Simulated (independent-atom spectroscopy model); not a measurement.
## X-ray reflectivity of Sn / ZnSe / SrTiO₃ / HfO₂ / Si

Calculated: specular X-ray reflectivity by Parratt recursion with Névot-Croce roughness and Henke factors; no beam divergence or background; θ is the grazing angle of incidence, not 2θ. Photon energy 8047.8 eV; layers from the top.

```
 layer  density (g/cm³)  thickness (nm)  roughness of its top (nm)
    Sn             7.25            27.2                       0.17
  ZnSe              5.1            2.69                       0.46
SrTiO₃             4.56            8.17                       0.53
  HfO₂             8.53            21.9                       0.95
    Si             2.33       substrate                          1
```

```tsv
θ (°)	log₁₀ R
0.07	-0.02
0.09	-0.02
0.11	-0.03
0.13	-0.04
0.15	-0.04
0.17	-0.05
0.19	-0.06
0.21	-0.07
0.23	-0.08
0.25	-0.09
0.27	-0.11
0.29	-0.13
0.31	-0.16
0.33	-0.21
0.35	-0.29
0.37	-0.50
0.39	-0.90
0.41	-0.85
0.43	-0.94
0.45	-1.28
0.47	-1.43
0.49	-1.29
0.51	-1.78
0.53	-1.57
0.55	-1.60
0.57	-1.79
0.59	-1.71
0.61	-2.14
0.63	-2.44
0.65	-1.81
0.67	-1.86
0.69	-2.19
0.71	-2.24
0.73	-2.48
0.75	-2.80
0.77	-2.26
0.79	-2.21
0.81	-2.60
0.83	-2.65
0.85	-2.46
```

The reflectivity stays below one half from 0.37° on. Away from its ends the grid shows 7 minima deeper than 0.02 in log₁₀ R, and log₁₀ R is -2.5 at 0.85°. Above the critical angle this step would barely resolve the fastest fringes.
